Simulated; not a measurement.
Consider the following.

Lu$_{3}$InN:
```
CELL_PARAMETERS angstrom
      4.61816     0.00000     0.00000
      0.00000     4.61816     0.00000
      0.00000     0.00000     4.61816
ATOMIC_POSITIONS crystal
  In 0.00000 0.00000 0.00000
  Lu 0.50000 0.50000 0.00000
  Lu 0.00000 0.50000 0.50000
  Lu 0.50000 0.00000 0.50000
  N  0.50000 0.50000 0.50000
```

This is the PBEsol-relaxed structure.

**Question.** All from DFT-PBEsol with PAW potentials, unless another level is named. Predict the electronic character.

**Answer.** metallic (no gap).

**Question.** Give the density of states at the Fermi level.

**Answer.** 0.36 states/eV per atom (mean over ±0.08 eV).

**Question.** Next, the formation energy from the elements (no fitted shifts)?

**Answer.** -1074 meV/atom.

**Question.** Next, the gap with spin–orbit coupling?

**Answer.** none (metallic).

Space group Pm-3m (anti-perovskite). The workflow started from an entry of the Crystallography Open Database (COD). Whether it is the stable phase at ambient conditions was not checked. The PBEsol relaxation kept the symmetry of its start; its stability against distortions is not shown here. With an odd number of electrons in the cell and no spin polarisation, the count alone makes it a metal. The references are the lowest solids computed at this level, not always the standard phases (solids in place of the gases). Spin–orbit coupling is left out wherever it is not named.

Potentials: the later of the program's two PAW sets.
